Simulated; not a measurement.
CaTiO₃:
```xyz
10
Lattice="2.6997 1.5587 4.4427 -2.6997 1.5587 4.4427 0.0000 -3.1174 4.4427" Properties=species:S:1:pos:R:3 pbc="T T T"
Ca     0.0000     0.0000     3.6805
Ca     0.0000     0.0000    10.3445
Ti     0.0000     0.0000     0.2158
Ti     0.0000     0.0000     6.8799
O      1.5270     0.4336     5.5888
O     -1.1390     1.1056     5.5888
O     -0.3880    -1.5393     5.5888
O      0.3880     1.5781     7.8101
O     -1.5607    -0.4531     7.8101
O      1.1727    -1.1251     7.8101
```

Tensor components refer to the Cartesian frame of this cell.

Q: Give the proper piezoelectric stress tensor with relaxed ions from PBEsol (plane waves, PAW).

A: In C/m², rows x, y, z, Voigt columns; mesh uncertainty up to 0.00.
```
 0.00   0.00   0.00   0.00   3.63  -1.62
-1.62   1.62   0.00   3.63   0.00   0.00
 1.59   1.59   5.35   0.00   0.00   0.00
```

The elastic tensor of the same run (GPa):

```
  317    134   80.7   19.3    0.0    0.0
  134    317   80.7  -19.3    0.0    0.0
 80.7   80.7    192    0.0    0.0    0.0
 19.3  -19.3    0.0   64.2    0.0    0.0
  0.0    0.0    0.0    0.0   64.2   19.3
  0.0    0.0    0.0    0.0   19.3   91.5
```

Q: Convert to strain constants d = e·S.

A: In pC/N:
```
  0.0    0.0    0.0    0.0   66.0  -31.6
-15.8   15.8    0.0   66.0    0.0    0.0
 -1.7   -1.7   29.4    0.0    0.0    0.0
```

Space group R3c. The start of the workflow was typed in or built on a structure type; neither database checked (COD, Materials Project) lists it. COD files the formula under space group No. 11, 62, 65, 140, 221. Whether it is the stable phase at ambient conditions was not checked. The PBEsol relaxation kept the symmetry of its start; whether a distortion lowers the energy is not shown. The workflow began spin-polarised and lost its moments. Signs of piezoelectric constants follow the polarity of the cell as given.

Potentials: the earlier of the program's two PAW sets. The files were generated under PBE; for other functionals the program regenerates the frozen cores, and for LDA and PBEsol the local potential too.
